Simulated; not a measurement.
**Question.** TiRh (L1₀ or tetragonal B2, P4/mmm) is relaxed with plane-wave PAW PBEsol. What lattice parameters of the conventional cell result?

**Answer.** a = 2.926 Å, c = 3.370 Å.

The workflow started from a Materials Project entry (that database holds measured and hypothetical structures alike); the Crystallography Open Database files this formula in space group No. 123, but the cells were not matched. Whether it is the stable phase at ambient conditions was not checked. The PBEsol relaxation kept the symmetry of its start; of distortions, only those at the zone centre were tested. No spin polarisation was allowed. Axis ratios of metals converge slowly with the k-mesh, so a and c are less sure than the volume.

Potentials: the later of the program's two PAW sets.
